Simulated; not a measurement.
Formation energies in the Ca–O system, lowest calculated structure of each composition. Method: PBEsol (plane waves to 420 eV, PAW, scalar-relativistic). Element references, the lowest calculated here: Ca (Fm-3m), O (C2/m, ferromagnetic, forced by one molecule a cell; α-O2 is antiferromagnetic); gases are represented by their molecular solids. The CaO2 cell is hypothetical: its oxygens form evenly spaced chains (O–O 1.90 Å), not the O2 pairs of real calcium peroxide, which has the same space group and was not calculated.

```
phase   x(O)  space group  E_f (eV/atom)
-----  -----  -----------  -------------
Ca     0.000        Fm-3m           0.00
CaO    0.500        Fm-3m          -3.04
CaO2   0.667       I4/mmm          -1.74
O      1.000         C2/m           0.00
```

Question: Construct the convex hull: which compounds lie on it, and how far above it are the others?

Answer: The CaO2 here is the hypothetical chain structure, so its energy says nothing about the stability of real calcium peroxide. On the hull: CaO. CaO2 0.29 eV/atom above.

This is the hull of the energies calculated here, no anion corrections; phases that were not calculated are missing from it. Values are rounded to 0.01 eV/atom. Not shown to be the ambient phase of their composition (a lower form may be missing, and a cell relaxed within its start's symmetry can be a saddle point): CaO2 (I4/mmm). The compounds carry no spin polarisation.
